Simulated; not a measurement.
In HSE06 in a plane-wave PAW code, AlN in the rock salt structure (Fm-3m) relaxes to a = 4.030 Å. Al has 6 nearest neighbours from 2.02 Å (octahedral); N has 6 nearest neighbours from 2.02 Å (octahedral).

The Kohn–Sham gap is 6.14 eV (indirect). The valence maximum lies at Γ and the conduction minimum at X (3 equivalent valleys).

The bulk modulus is 280 GPa. Bader charges are Al +2.53, N -2.53 e.

This is a known high-pressure phase of the composition, computed here at zero pressure and temperature. The HSE06 relaxation kept the symmetry of its start; whether a distortion lowers the energy is not shown. The structure was reached from a tenorite-type starting cell, which a first relaxation in PBEsol turned into rock salt; the volume per formula unit fell by 34 % from that cell, nearly all of it in this first step. The hybrid was solved on a 9×9×9 mesh and along the band path; its band edges are the extreme levels among these.

Potentials: the later of the program's two PAW sets.
